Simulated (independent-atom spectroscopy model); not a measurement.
# YCo₂: microprobe k-ratios

Material: YCo₂, density 7.313 g/cm³ (from a cell in the Crystallography Open Database). k-ratios are calculated against notional pure-element standards by Monte Carlo with 8000 tracks; absorption is included, secondary fluorescence is not, and H to Be give no line.

Input settings:

```yaml
task: "epma"
elements: ["Y", "Co"]
counts: [1, 2]
density: 7.313   # g/cm^3
beam_energy: 15.0   # keV
take_off_angle: 52.5   # deg
```

Beam 15 keV at normal incidence, take-off angle 52.5°.

```csv
line,mass share (%),k-ratio,k / mass fraction,escaping fraction,mean depth (nm)
Y Lα,43.0,0.364,0.85,0.74,230
Co Kα,57.0,0.588,1.03,0.98,170
```

Run: 0.54 s of CPU time on 1 thread of Intel(R) Xeon(R) Processor @ 2.60GHz (shared host), peak memory 0.87 GiB. The time includes the standards where they had not yet been cached.
